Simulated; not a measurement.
Input file for the program:

Input:
```yaml
crystal:
  lattice:
    - [4.6395326854, 0.0, 0.0]
    - [0.0, 4.6395326854, 0.0]
    - [0.0, 0.0, 3.0634926242]
  atoms:
    - { symbol: Mg, position: [0.5, 0.5, 0.5] }
    - { symbol: Mg, position: [0.0, 0.0, 0.0] }
    - { symbol: F, position: [0.6965657971, 0.6965657971, 0.0] }
    - { symbol: F, position: [0.3034342029, 0.3034342029, 0.0] }
    - { symbol: F, position: [0.8034342029, 0.1965657971, 0.5] }
    - { symbol: F, position: [0.1965657971, 0.8034342029, 0.5] }
kpoints:
  mp_grid: { grid: [6, 6, 9] }
  band_path:
    path:
      - [[0.0, 0.0, 0.0], [0.0, 0.5, 0.0], [0.5, 0.5, 0.0], [0.0, 0.0, 0.0], [0.0, 0.0, 0.5], [0.0, 0.5, 0.5], [0.5, 0.5, 0.5], [0.0, 0.0, 0.5]]  # Γ-X-M-Γ-Z-R-A-Z
      - [[0.0, 0.5, 0.0], [0.0, 0.5, 0.5]]  # X-R
      - [[0.5, 0.5, 0.0], [0.5, 0.5, 0.5]]  # M-A
      - [VBM, CBM]
    npoints: 12
basis: { xc_grid: 2 }
hamiltonian:
  xc: pbesol
  pseudopotentials: { paw: { folder: ./paw }, kind: paw }
scf:
  n_extra_bands: 12
  convergence: { dr2_threshold: 0.0000000001 }
  occupations: { method: fixed }
checkpoint: { write: static.run }
output:
  forces: true
  stress: true
  eigenvalues: true
  cutoff_correction: 700 eV
  dos:
    e_range: [-15.0, 12.0]
    de: 0.05
    nscf_kmesh: { grid: [9, 9, 14] }
    projected: { site_lists: { cell: [F, Mg] } }
```

Output (shortened):

```
Pseudopotential: Mg, paw, valence charge 10
Pseudopotential: F, paw, valence charge 7
Functional definition: PBEsol
Crystal: 6 atoms, lattice volume = 65.942 Å³
Basis set: ecut = 420 eV, 1259 PW (Γ), exchange–correlation on 64×64×48 points (8 copies of the dense FFT grid, shifted against one another)
Bands: 36, of which v1, the nominal top of the filled ones, is band 24 counted from 1 (23 counted from 0)
Symmetry: 16 space group operations
Space group: P42/mnm (ITA 136), of the structure as read, at distance tolerance 4.0e-5 Å
k-points: 50 of 324
SCF iter   1: F=—  HF=-7037.985398 eV  |F-HF|=—  |Δ(HF+E_count)|=         —  Δρ=1.16e-1  dr2=5.93e0  ethr=3.10e-3  ⟨swp⟩=4.7  Hψ=7000  notcnv=0  defer=490
preconditioner: auto → Resta (q_TF=auto, 2.588 Å⁻¹)
SCF iter   2: F=—  HF=-7036.168219 eV  |F-HF|=—  |Δ(HF+E_count)|=    1.82e0  Δρ=4.72e-2  dr2=1.24e0  ethr=3.10e-3  ⟨swp⟩=2.7  Hψ=3641  notcnv=0  defer=407
SCF iter   3: F=—  HF=-7035.942205 eV  |F-HF|=—  |Δ(HF+E_count)|=   2.26e-1  Δρ=1.83e-2  dr2=2.23e-1  ethr=2.58e-3  ⟨swp⟩=2.3  Hψ=2714  notcnv=0  defer=410
SCF iter   4: F=—  HF=-7035.895991 eV  |F-HF|=—  |Δ(HF+E_count)|=   4.62e-2  Δρ=3.71e-3  dr2=1.05e-2  ethr=4.64e-4  ⟨swp⟩=2.6  Hψ=2463  notcnv=0  defer=481
SCF iter   5: F=—  HF=-7035.896997 eV  |F-HF|=—  |Δ(HF+E_count)|=   1.01e-3  Δρ=1.15e-3  dr2=5.52e-4  ethr=2.20e-5  ⟨swp⟩=2.2  Hψ=2621  notcnv=0  defer=496
SCF iter   6: F=—  HF=-7035.897639 eV  |F-HF|=—  |Δ(HF+E_count)|=   6.42e-4  Δρ=1.24e-4  dr2=7.09e-6  ethr=1.15e-6  ⟨swp⟩=2.0  Hψ=2232  notcnv=0  defer=497
SCF iter   7: F=—  HF=-7035.897662 eV  |F-HF|=—  |Δ(HF+E_count)|=   2.30e-5  Δρ=1.81e-5  dr2=1.55e-7  ethr=1.48e-8  ⟨swp⟩=2.0  Hψ=2285  notcnv=0  defer=388
SCF iter   8: F=—  HF=-7035.897662 eV  |F-HF|=—  |Δ(HF+E_count)|=   4.11e-7  Δρ=2.83e-6  dr2=5.01e-9  ethr=3.22e-10  ⟨swp⟩=2.0  Hψ=2398  notcnv=0  defer=307
SCF iter  10: F=-7035.897662 eV  HF=-7035.897662 eV  |F-HF|=3.64e-12  |Δ(HF+E_count)|=  1.56e-10  Δρ=5.55e-8  dr2=9.64e-13  ethr=1.00e-12  ⟨swp⟩=10.7  Hψ=10251  notcnv=0
SCF 1 converged in 10 iterations: F = -7035.897662 eV  dr2 = 9.64e-13
NSCF: frozen V_eff on 40 k-points
NSCF: frozen V_eff on 40 k-points
NSCF: frozen V_eff on 27 k-points
NSCF: frozen V_eff on 5 k-points
NSCF: frozen V_eff on 5 k-points
NSCF: frozen V_eff on 5 k-points
NSCF: frozen V_eff on 5 k-points
NSCF: frozen V_eff on 5 k-points
NSCF: frozen V_eff on 124 k-points
NSCF: frozen V_eff on 120 k-points
SCF converged after 10 iterations
Free energy (F): -7035.897662 eV
Harris-Foulkes:  -7035.897662 eV  (|F-HF|=3.64e-12)
Internal energy: -7035.897662 eV  (E = F + TS)
E sigma→0 (E₀):  -7035.897662 eV
Estimated correction to a cutoff of 700 eV: -0.014145 eV
Fermi energy:    2.204902 eV
--- Per-component energies (eV) ---
  E_band       = -824.603316
  E_kinetic    = 937.346053
  E_local      = -5526.100075  (includes V_loc(G=0)·N_el)
  E_nonlocal   = 740.658786
  E_hartree    = 1931.561051
  E_xc         = -358.984839
  E_vxc        = -463.681819  (∫ρ·V_xc dr)
  E_paw        = -1372.874176  (= ΣΔE_a)
  E_vpaw       = -375.950906  (= ΣTr[D̂ρ^β])
  E_aug_tail   = 0.002565  (compensation charges beyond the density's cutoff)
  E_ewald      = -3387.794522
  E_core_change = 0.287495  (= ΣΔE_core)
  E_smearing   =  0.000000  (= −TS)
  E_closure    = 0.000000  (closes the sum)
  Σ components = -7035.897662   (vs F -7035.897662, Δ=0.00e0)
  [band-id]    e_kinetic+e_local+e_nonlocal+2·e_hartree+e_vxc+e_vpaw+e_augmentation_tail = -824.603293   (vs E_band -824.603316, Δ=2.26e-5)
--- Forces (eV/Å), atoms counted from 1 ---
  atom   1  Mg     0.00000000     0.00000000     0.00000000
  atom   2  Mg     0.00000000     0.00000000     0.00000000
  atom   3  F      0.00157988     0.00157988     0.00000000
  atom   4  F     -0.00157988    -0.00157988     0.00000000
  atom   5  F     -0.00157988     0.00157988     0.00000000
  atom   6  F      0.00157988    -0.00157988     0.00000000
  max |Σ_I F_I| component: 1.08e-18 eV/Å
--- Stress (GPa, compression-positive) ---
        0.020823       0.000000       0.000000
        0.000000       0.020823       0.000000
        0.000000       0.000000       0.001129
  P = ⅓ Tr σ = 0.0143 GPa (0.143 kbar)
--- Band table (eV; the first three rows and the last of 50) ---
  k-point 0: bands = ["-68.2389", "-68.2380", "-35.2111", "-35.2111", "-35.1850", "-35.1850", "-35.1800", "-35.1764", "-18.3957", "-17.5614", "-17.5614", "-17.5055", "-1.8679", "-0.2857", "0.1256", "0.1256", "0.3072", "0.3335", "0.9857", "0.9857", "1.4742", …
  k-point 1: bands = ["-68.2386", "-68.2377", "-35.2096", "-35.2096", "-35.1851", "-35.1849", "-35.1849", "-35.1818", "-18.3494", "-17.5546", "-17.5546", "-17.5099", "-1.7897", "-0.2027", "0.1641", "0.1641", "0.1870", "0.2904", "0.8758", "0.8758", "1.2375", …
  k-point 2: bands = ["-68.2379", "-68.2372", "-35.2059", "-35.2059", "-35.1979", "-35.1953", "-35.1847", "-35.1847", "-18.2219", "-17.5372", "-17.5372", "-17.5311", "-1.5715", "-0.0862", "0.0361", "0.1418", "0.2416", "0.2416", "0.6454", "0.6454", "0.7015", …
  k-point 49: bands = ["-68.2363", "-68.2363", "-35.2212", "-35.2212", "-35.1984", "-35.1984", "-35.1853", "-35.1853", "-17.7250", "-17.7250", "-17.5477", "-17.5477", "-1.5279", "-1.5279", "-0.7911", "-0.7911", "0.7392", "0.7392", "0.8209", "0.8209", …
```

Cost: around 40 core-seconds (rough) on shared cores.

Space group P4_2/mnm (rutile). The cell was relaxed with PBEsol under the symmetry of its start.

Potentials: the earlier of the program's two PAW sets. The files were generated under PBE; for other functionals the program regenerates the frozen cores, and for LDA and PBEsol the local potential too.

The program is a plane-wave DFT code.
